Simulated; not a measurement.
Input:

Input:
```yaml
crystal:
  lattice:
    - [1.9759131384, 1.1407939823, 7.3026065669]
    - [-1.9759131384, 1.1407939823, 7.3026065669]
    - [0.0, -2.2815879647, 7.3026065669]
  atoms:
    - { symbol: Lu, position: [0.5, 0.5, 0.5] }
    - { symbol: K, position: [0.0, 0.0, 0.0] }
    - { symbol: S, position: [0.2330791451, 0.2330791451, 0.2330791451] }
    - { symbol: S, position: [0.7669208549, 0.7669208549, 0.7669208549] }
kpoints:
  mp_grid: { grid: [8, 8, 8] }
  band_path:
    path:
      - [[0.0, 0.0, 0.0], [0.5, 0.5, 0.5], [0.8170640892, 0.1829359108, 0.5]]  # Γ-T-H_2
      - [[0.5, -0.1829359108, 0.1829359108], [0.5, 0.0, 0.0], [0.0, 0.0, 0.0], [0.3414679554, -0.3414679554, 0.0]]  # H_0-L-Γ-S_0
      - [[0.6585320446, 0.0, 0.3414679554], [0.5, 0.0, 0.5], [0.0, 0.0, 0.0]]  # S_2-F-Γ
      - [VBM, CBM]
    npoints: 16
hamiltonian:
  xc: r2scan
  pseudopotentials: { kind: paw }
scf:
  n_extra_bands: 8
  convergence: { dr2_threshold: 0.0000000001 }
  occupations: { method: fixed }
checkpoint: { write: static.run }
output:
  forces: true
  stress: true
  eigenvalues: true
  cutoff_correction: 700 eV
  dos:
    e_range: [-15.0, 12.0]
    de: 0.05
    nscf_kmesh: { grid: [12, 12, 12] }
    projected: { site_lists: { cell: [K, Lu, S] } }
```

Output (shortened):

```
basis.fft_grid_basis auto: the FFT boxes are laid along the combinations [[1, 0, -1], [0, 1, -1], [0, 0, 1]] of the cell's own vectors, 3.952, 3.952 and 7.651 …
Lu: projections on atomic orbitals take those of the free atom [Kr 4d10] 4f14 5s2 5p6 5d1 6s2, of charge +0.00 (hamiltonian.pseudopotentials.projection_atoms) …
Pseudopotential: Lu, paw, valence charge 25
Pseudopotential: K, paw, valence charge 9
Pseudopotential: S, paw, valence charge 6
Functional definition: r2SCAN
Crystal: 4 atoms, lattice volume = 98.765 Å³
Basis set: ecut = 500 eV, 2499 PW (Γ), FFT grids on a1−a3, a2−a3, a3, exchange–correlation on 120×120×240 points (64 copies of the dense FFT grid, shifted against one another)
Bands: 31, of which v1, the nominal top of the filled ones, is band 23 counted from 1 (22 counted from 0)
Symmetry: 12 space group operations
Space group: R-3m (ITA 166), of the structure as read, at distance tolerance 4.6e-5 Å
k-points: 65 of 512
SCF iter   1: F=—  HF=-18106.366044 eV  |F-HF|=—  |Δ(HF+E_count)|=         —  Δρ=6.17e-3  dr2=2.25e-2  dr2_τ=2.58e-2  ethr=1.77e-3  ⟨swp⟩=4.9  Hψ=7057  notcnv=0  defer=357
preconditioner: auto → Resta (q_TF=auto, 2.402 Å⁻¹)
SCF iter   2: F=—  HF=-18106.394583 eV  |F-HF|=—  |Δ(HF+E_count)|=   2.85e-2  Δρ=4.30e-3  dr2=1.28e-2  dr2_τ=2.92e-3  ethr=4.90e-5  ⟨swp⟩=3.2  Hψ=4860  notcnv=0  defer=389
SCF iter   3: F=—  HF=-18106.384344 eV  |F-HF|=—  |Δ(HF+E_count)|=   1.02e-2  Δρ=2.38e-3  dr2=3.51e-3  dr2_τ=1.56e-4  ethr=2.77e-5  ⟨swp⟩=3.0  Hψ=3583  notcnv=0  defer=389
SCF iter   4: F=—  HF=-18106.384436 eV  |F-HF|=—  |Δ(HF+E_count)|=   9.23e-5  Δρ=3.68e-4  dr2=1.79e-4  dr2_τ=2.53e-5  ethr=7.62e-6  ⟨swp⟩=2.2  Hψ=4175  notcnv=0  defer=389
SCF iter   5: F=—  HF=-18106.384434 eV  |F-HF|=—  |Δ(HF+E_count)|=   2.05e-6  Δρ=1.37e-4  dr2=1.75e-5  dr2_τ=7.93e-7  ethr=3.88e-7  ⟨swp⟩=2.0  Hψ=2268  notcnv=0  defer=369
SCF iter   6: F=—  HF=-18106.384441 eV  |F-HF|=—  |Δ(HF+E_count)|=   6.30e-6  Δρ=2.17e-5  dr2=3.29e-7  dr2_τ=2.29e-8  ethr=3.80e-8  ⟨swp⟩=2.0  Hψ=3332  notcnv=0  defer=178
SCF iter   7: F=—  HF=-18106.384441 eV  |F-HF|=—  |Δ(HF+E_count)|=   3.95e-7  Δρ=3.62e-6  dr2=1.43e-8  dr2_τ=3.42e-9  ethr=7.15e-10  ⟨swp⟩=2.0  Hψ=3267  notcnv=0  defer=178
SCF iter   8: F=—  HF=-18106.384441 eV  |F-HF|=—  |Δ(HF+E_count)|=   1.15e-8  Δρ=1.36e-6  dr2=2.49e-9  dr2_τ=1.65e-10  ethr=3.12e-11  ⟨swp⟩=2.0  Hψ=3330  notcnv=0  defer=178
SCF iter  10: F=-18106.384441 eV  HF=-18106.384441 eV  |F-HF|=0.00e0  |Δ(HF+E_count)|=  5.46e-11  Δρ=7.13e-8  dr2=6.21e-12  dr2_τ=5.19e-13  ethr=1.00e-12  ⟨swp⟩=4.0  Hψ=6746  notcnv=0
SCF 1 converged in 10 iterations: F = -18106.384441 eV  dr2 = 6.21e-12
NSCF: frozen V_eff on 32 k-points
NSCF: frozen V_eff on 32 k-points
NSCF: frozen V_eff on 32 k-points
NSCF: frozen V_eff on 32 k-points
NSCF: frozen V_eff on 16 k-points
NSCF: frozen V_eff on 9 k-points
NSCF: frozen V_eff on 8 k-points
NSCF: frozen V_eff on 8 k-points
NSCF: frozen V_eff on 8 k-points
NSCF: frozen V_eff on 5 k-points
NSCF: frozen V_eff on 132 k-points
NSCF: frozen V_eff on 189 k-points
SCF converged after 10 iterations
Free energy (F): -18106.384441 eV
Harris-Foulkes:  -18106.384441 eV  (|F-HF|=0.00e0)
Internal energy: -18106.384441 eV  (E = F + TS)
E sigma→0 (E₀):  -18106.384441 eV
Estimated correction to a cutoff of 700 eV: -0.004261 eV
Fermi energy:    6.754748 eV
--- Per-component energies (eV) ---
  E_band       = -217.697855
  E_kinetic    = 888.564192
  E_local      = -9575.931989  (includes V_loc(G=0)·N_el)
  E_nonlocal   = 638.387269
  E_hartree    = 4068.732028
  E_xc         = -534.859478
  E_vxc        = -670.922177  (∫ρ·V_xc dr)
  E_paw        = -9389.833430  (= ΣΔE_a)
  E_vpaw       = 328.986248  (= ΣTr[D̂ρ^β])
  E_aug_tail   = 0.000013  (compensation charges beyond the density's cutoff)
  E_vtau       = 35.754517  (kinetic-family band-sum trace: ∫τ·v_τ [+ j·A + Jᵃ·Aᵃ] dr)
  E_ewald      = -4201.704852
  E_core_change = 0.261804  (= ΣΔE_core)
  E_smearing   =  0.000000  (= −TS)
  E_closure    =  0.000000  (closes the sum)
  Σ components = -18106.384441   (vs F -18106.384441, Δ=0.00e0)
  [band-id]    e_kinetic+e_local+e_nonlocal+2·e_hartree+e_vxc+e_vpaw+e_augmentation_tail+e_vtau = -217.697869   (vs E_band -217.697855, Δ=-1.44e-5)
--- Forces (eV/Å), atoms counted from 1 ---
  atom   1  Lu     0.00000000     0.00000000     0.00000000
  atom   2  K      0.00000000     0.00000000     0.00000000
  atom   3  S      0.00000000     0.00000000     0.00107719
  atom   4  S      0.00000000     0.00000000    -0.00107719
  max |Σ_I F_I| component: 2.17e-19 eV/Å
--- Stress (GPa, compression-positive) ---
       -0.003611       0.000000       0.000000
        0.000000      -0.003611       0.000000
        0.000000       0.000000      -0.001007
  P = ⅓ Tr σ = -0.0027 GPa (-0.027 kbar)
--- Band table (eV; the first three rows and the last of 65) ---
  k-point 0: bands = ["-49.7606", "-23.4823", "-19.8460", "-19.7350", "-19.7350", "-6.4284", "-6.1395", "-6.1395", "-5.5137", "-4.2525", "3.0739", "3.0739", "3.0877", "3.1292", "3.1452", "3.1452", "3.1755", "3.4005", "4.9986", "4.9986", "6.4317", "6.7547", …
  k-point 1: bands = ["-49.7601", "-23.4783", "-19.8418", "-19.7543", "-19.7391", "-6.3990", "-6.2178", "-6.1495", "-5.3560", "-4.3005", "3.0704", "3.0794", "3.0941", "3.1268", "3.1307", "3.1445", "3.1667", "3.5923", "4.7820", "5.0504", "6.0690", "6.4712", …
  k-point 2: bands = ["-49.7590", "-23.4688", "-19.8319", "-19.8002", "-19.7491", "-6.3714", "-6.3107", "-6.1736", "-5.0218", "-4.4005", "3.0659", "3.0916", "3.0997", "3.1208", "3.1358", "3.1436", "3.1496", "3.9336", "4.4402", "5.0136", "5.1572", "6.1603", …
  k-point 64: bands = ["-49.7606", "-23.4823", "-19.8458", "-19.7350", "-19.7350", "-6.5582", "-6.1395", "-6.1395", "-5.0718", "-4.6003", "3.0631", "3.0729", "3.0729", "3.1288", "3.1451", "3.1451", "3.1755", "3.8646", "5.0446", "5.0446", "5.6311", "6.6523", …
```

Cost: very roughly 80 core-seconds on shared cores.

The workflow started from an entry of the Crystallography Open Database (COD, 301 K). Whether it is the stable phase at ambient conditions was not checked. The r²SCAN relaxation kept the symmetry of its start; whether a distortion lowers the energy is not shown. Scalar-relativistic: spin–orbit coupling is off unless named, which matters more the heavier the elements.

Potentials: the later of the program's two PAW sets.

The program is a plane-wave DFT code.
